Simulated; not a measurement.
**Calculated quadrupolar parameters for Cs₂TiI₆O₁₈**

The cell is a refined structure from the COD whose atoms were relaxed with PBE, the cell held.

Space group R-3:H (No. 148); a = 11.6726, c = 11.6399 Å, γ = 120.00°.

| site | Wyckoff | site symmetry | x | y | z |
| --- | --- | --- | --- | --- | --- |
| Cs | 6c | 3. | 0.0000 | 0.0000 | 0.1643 |
| Ti | 3b | -3. | 0.0000 | 0.0000 | 0.5000 |
| I | 18f | 1 | 0.3106 | 0.0477 | 0.3916 |
| O10 | 18f | 1 | 0.1491 | 0.0471 | 0.3964 |
| O16 | 18f | 1 | 0.3695 | 0.1288 | 0.5315 |
| O22 | 18f | 1 | 0.3916 | 0.1897 | 0.2960 |

One atom of each set is listed; the run and its k-mesh use a cell of 27 atoms with edges of 7.78, 7.78, 7.78 Å.

The numbers come from a DFT calculation (LDA, plane waves and PAW, scalar-relativistic, 420 eV cutoff, Γ-centred 3×3×3 k-points, Fermi–Dirac smearing 0.02 eV).

C_Q = eQV_zz/h, which is 24.18 MHz for Q = 1 b and V_zz = 10²¹ V/m²; η = (V_xx − V_yy)/V_zz. ν_Q = 3|C_Q|/[2I(2I − 1)].

¹³³Cs: I = 7/2, Q = -3.430 mb; ⁴⁷Ti: I = 5/2, Q = 302.0 mb; ¹²⁷I: I = 5/2, Q = -688.2 mb; ¹⁷O: I = 5/2, Q = -25.58 mb. Nuclear quadrupole moments: year-2017 set (Pyykkö).

| site | atoms | first shell | C_Q (MHz) | η | ν_Q (MHz) |
| --- | --- | --- | --- | --- | --- |
| Cs | 2 | 12 O at 3.10–3.64 Å; also 1 Cs at 3.82 Å | -0.326 | 0.00 | 0.023 |
| Ti | 1 | 6 O at 1.96 Å | -2.47 | 0.00 | 0.371 |
| I | 6 | 3 O at 1.82–1.88 Å | 825 | 0.32 | 124 |
| O10 | 6 | 1 I at 1.88 Å, 1 Ti at 1.96 Å, angle 140°; also 1 Cs at 3.11 Å | -7.61 | 0.08 | 1.14 |
| O16 | 6 | 1 I at 1.84 Å; also 2 I at 2.69–3.08 Å, 1 Cs at 3.10 Å | -8.14 | 0.10 | 1.22 |
| O22 | 6 | 1 I at 1.82 Å; also 1 I at 2.57 Å, 1 Cs at 3.15 Å | -9.23 | 0.09 | 1.39 |

An axis of threefold or higher order runs through Cs and Ti, so V_zz lies along it and η is zero. At O16 and O22 V_zz points along its bond to I (within 5°) in each case. At I V_zz stands upright on the plane through its three neighbours (within 11°).

At this cell the principal stresses reach 6 GPa in size with LDA, which can matter for small gradients. The largest force is 0.6 eV/Å, so the atoms aren't at the calculated equilibrium and relaxing them would move these values. Without spin–orbit coupling the gradients at and beside I can be off by some per cent, at some sites by more.

Cost: the run behind this (27 atoms in its input) needed 27 s of wall time on 2 threads of Arm Neoverse V2, with a peak memory of 1.2 GiB. Command: `dft run input.yaml --threads 2 --pin off --max-ram 5120MiB --backend cpu --events-out ev --progress --plain --runs-dir out`. The host was shared, and the program was a development build.
